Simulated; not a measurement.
Question: Ta2Se in space group P4/nmm (No. 129; Ta on 2c, Ta on 2c, Se on 2c) is relaxed with plane-wave PAW PBE. What lattice parameters of the conventional cell result?

Answer: a = 3.389 Å, c = 10.672 Å.

Question: Give the free coordinates with the occupied sites.

Answer: In one choice of origin and axes:

| atom | site | symmetry | x | y | z |
|---|---|---|---|---|---|
| Ta | 2c | 4mm | 0.0000 | 0.5000 | 0.2242 |
| Ta | 2c | 4mm | 0.5000 | 0.0000 | 0.0715 |
| Se | 2c | 4mm | 0.5000 | 0.0000 | 0.3408 |

Question: Is it a metal or does it have a gap at this level?

Answer: No gap at this level.

The workflow started from a Materials Project entry (that database holds measured and hypothetical structures alike); the Crystallography Open Database files this formula in space group No. 129, but the cells were not matched. Whether it is the stable phase at ambient conditions was not checked. The cell was relaxed with PBE under the symmetry of its start; its stability against distortions is not shown here. The run is not spin-polarised. A crystal of weakly bound layers computed without a dispersion correction: the cell and the soft elastic constants depend strongly on that. Spin–orbit coupling is left out wherever it is not named.

Potentials: the later of the program's two PAW sets.
